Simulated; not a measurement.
**ScIn₃: what changed settings do**

All trials start from this input:

```yaml
crystal:
  lattice:
    - [4.46, 0.0, 0.0]
    - [0.0, 4.46, 0.0]
    - [0.0, 0.0, 4.46]
  atoms:
    - { symbol: Sc, position: [0.0, 0.0, 0.0] }
    - { symbol: In, position: [0.0, 0.5, 0.5] }
    - { symbol: In, position: [0.5, 0.0, 0.5] }
    - { symbol: In, position: [0.5, 0.5, 0.0] }
basis:
  ecutwfc: 420
kpoints:
  mp_grid: { grid: [4, 4, 4] }
hamiltonian:
  xc: pbe
scf:
  occupations: { method: gaussian, width: 0.1 }
output:
  forces: true
  stress: true
  eigenvalues: true
```

Command:

```bash
dft run input.yaml --threads 1 --pin off --max-ram 1331MiB --backend cpu --events-out ev --progress --plain --runs-dir out
```

The run converges in 7 SCF iterations on 10 irreducible k-points: pressure 4.09 GPa, no gap.

The inputs are trials, many of them unsound on purpose. Their numbers show the effect of the settings and aren't properties of the material. Each trial's input is given as a difference from the reference's; energies are extrapolated to zero smearing where there is one, and pressure is positive in compression.

Trial 1:

```diff
 basis:
-  ecutwfc: 420
+  ecutwfc: 60
 hamiltonian:
-  xc: pbe
+  xc: revpbe
+  hubbard: { sites: [{ species: In, l: d, u_eff: 7.5 }] }
+  dispersion: d3bj
 scf:
+  convergence: { dr2_threshold: "1e-13 eV" }
+  max_iter: 52
```

The run converges in 16 SCF iterations on 10 irreducible k-points: pressure -102 GPa (unreliable at so low a cutoff), no gap. It warns that the cutoff lies under the recommended one, 420 eV for these potentials; that the count of filled bands differs between k-points. Under a U the state reached may not be the lowest.

Trial 2:

```diff
 basis:
-  ecutwfc: 420
+  ecutwfc: 60
 scf:
+  max_iter: 95
```

The run converges in 12 SCF iterations on 10 irreducible k-points: energy 387 eV per atom above the reference, pressure -116 GPa (unreliable at so low a cutoff), no gap. It warns that the cutoff lies under the recommended one, 420 eV for these potentials.

Trial 3 (origin moved):

```diff
 crystal:
   atoms:
-    - { symbol: Sc, position: [0.0, 0.0, 0.0] }
-    - { symbol: In, position: [0.0, 0.5, 0.5] }
-    - { symbol: In, position: [0.5, 0.0, 0.5] }
-    - { symbol: In, position: [0.5, 0.5, 0.0] }
+    - { symbol: Sc, position: [0.688, 0.578, 0.043] }
+    - { symbol: In, position: [0.688, 1.078, 0.543] }
+    - { symbol: In, position: [1.188, 0.578, 0.543] }
+    - { symbol: In, position: [1.188, 1.078, 0.043] }
 scf:
-  occupations: { method: gaussian, width: 0.1 }
+  occupations: { method: tetrahedron_uncorrected }
```

The run converges in 6 SCF iterations on 10 irreducible k-points: energy 48.3 meV per atom above the reference, pressure 3.95 GPa, no gap. It warns that the printed bands weren't solved further after the SCF.

Trial 4:

```diff
 basis:
-  ecutwfc: 420
+  ecutwfc: 500
+  ecutrho_ratio: 2
 kpoints:
-  mp_grid: { grid: [4, 4, 4] }
+  mp_grid: { grid: [1, 3, 3] }
 scf:
-  occupations: { method: gaussian, width: 0.1 }
+  occupations: { method: tetrahedron }
+  max_iter: 58
+relax:
+  adjacent_minimum: "off"
+  f_tol: tight
```

The program refuses the input:

```text
Error: YAML parse error: error: line 27 column 10: expected `<number> [<unit>]`, got `tight`
```

Next try, with these keys changed back:

```diff
-relax:
-  adjacent_minimum: "off"
-  f_tol: tight
```

The run converges in 8 SCF iterations on 3 irreducible k-points: energy 843 meV per atom above the reference, pressure 8.04 GPa, no gap. It warns that the printed bands weren't solved further after the SCF; that the density cutoff lies under the recommended one; that the mesh lowers the symmetry; that forces and stress under tetrahedra may miss the energy's slope.

Trial 5 (atom left out):

```diff
 crystal:
   atoms:
-    - { symbol: In, position: [0.0, 0.5, 0.5] }
 basis:
-  ecutwfc: 420
+  ecutwfc: "34 Ry"
 kpoints:
-  mp_grid: { grid: [4, 4, 4] }
+  mp_grid: { grid: [2, 2, 2], shift: [0.19, 0.03, 0.13] }
 hamiltonian:
-  xc: pbe
+  xc: blyp
 output:
+  efg: {}
```

The run converges in 10 SCF iterations on 8 irreducible k-points: pressure -0.71 GPa, no gap. It warns that field gradients leave spin–orbit coupling out; that the mesh lowers the symmetry.

Wall-clock times, where recorded: PBE single point (4 runs, 4 atoms), 1.9 to 4.3 s each; revPBE+D3(BJ)+U single point (4 atoms), 4.3 s; BLYP single point (3 atoms), 7.3 s. They ran on one thread (processor not recorded). This isn't a like-for-like benchmark. The program was a development build.
